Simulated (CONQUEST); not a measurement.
Set-up for a self-consistent single point of ZnS (F-43m, 8 atoms in the cell; from Materials Project mp-10695, changed as shown).

```
CELL_PARAMETERS angstrom
      5.27962     0.00000     0.00000
      0.00000     5.27962     0.00000
      0.00000     0.00000     5.27962
ATOMIC_POSITIONS crystal
  Zn 0.00000 0.00000 0.00000
  Zn 0.00000 0.50000 0.50000
  Zn 0.50000 0.00000 0.50000
  Zn 0.50000 0.50000 0.00000
  S  0.25000 0.25000 0.75000
  S  0.25000 0.75000 0.25000
  S  0.75000 0.25000 0.25000
  S  0.75000 0.75000 0.75000
```

Method: PBE, numerical atomic orbitals double-zeta with polarisation (the shipped basis), PseudoDojo norm-conserving potentials made for PBE (CONQUEST).

CONQUEST settings:

| setting | value |
|---|---|
| basis | DZP |
| Diag.MPMeshX, Y, Z | 6 6 6 |
| potentials | PseudoDojo norm-conserving PBE |
| Grid.GridCutoff | 140 Ha |
| DM.SolutionMethod | diagon |
| Diag.kT | 0.0001 Ha |
| Diag.GammaCentred | true |
| minE.SCTolerance | 1.0e-06 |
| SC.MaxIters | 100 |
| SC.LinearMixingFactor | 0.5 |
| AtomMove.TypeOfRun | static |

Question: Estimate, at this level of theory: gap on the k-point mesh and pressure.

Answer: The run gave:

```
Quantity                     Value
-----------------------  ---------
Gap on the k-point mesh    2.73 eV
Pressure                 10.67 GPa
```

Gaps are taken between levels on the mesh.

For comparison: a first run was changed to give this one (lattice scaled by 0.98), and from it to this one the free energy rises by 53.5 meV/atom, the pressure goes from 4.79 to 10.67 GPa and the gap on the mesh goes from 2.387 to 2.725 eV.

The program uses no crystal symmetry, so grid and mesh can part values that symmetry would make equal. The atom-centred basis is finite, which shifts total energies, pressures and gaps against plane waves. The structure comes from a collection of computed structures, made at another level of theory; the collection holds predicted forms beside known ones.

Cost on one core: around 70 core-seconds (rough).
